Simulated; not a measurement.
AlN (zinc blende, F-43m), DFT-PBEsol with PAW potentials. The conduction-band minimum lies at X, with 3 equivalent valleys. Second derivatives d²E/dk² of the lowest band at one valley (eV·Å²), along Cartesian directions:

```tsv
direction	d²E/dk²
[100]	14.60
[010]	23.89
[001]	23.89
[110]	19.24
[101]	19.24
[011]	23.88
```

### Question
Find the principal effective masses, the density-of-states mass and the conductivity mass.

### Answer
Off-diagonal terms follow from H_xy = H[110] − (H_xx + H_yy)/2, and m*/mₑ = 7.620 eV·Å² over each eigenvalue: 0.32, 0.32, 0.52. One valley's DOS mass (m₁m₂m₃)^(1/3) = 0.38, conductivity mass 3/(Σ 1/mᵢ) = 0.37 mₑ.

### Question
What effective density of states Nc follows at 300 K for parabolic valleys?

### Answer
Nc = 2.509e19 × 3 × (0.38)^(3/2) ≈ 1.8e19 cm⁻³.

The PBEsol relaxation kept the symmetry of its start.

Potentials: the earlier of the program's two PAW sets. The files were generated under PBE; for other functionals the program regenerates the frozen cores, and for LDA and PBEsol the local potential too.

Edges and masses are those of Kohn–Sham bands, whose gap is no quasiparticle gap.
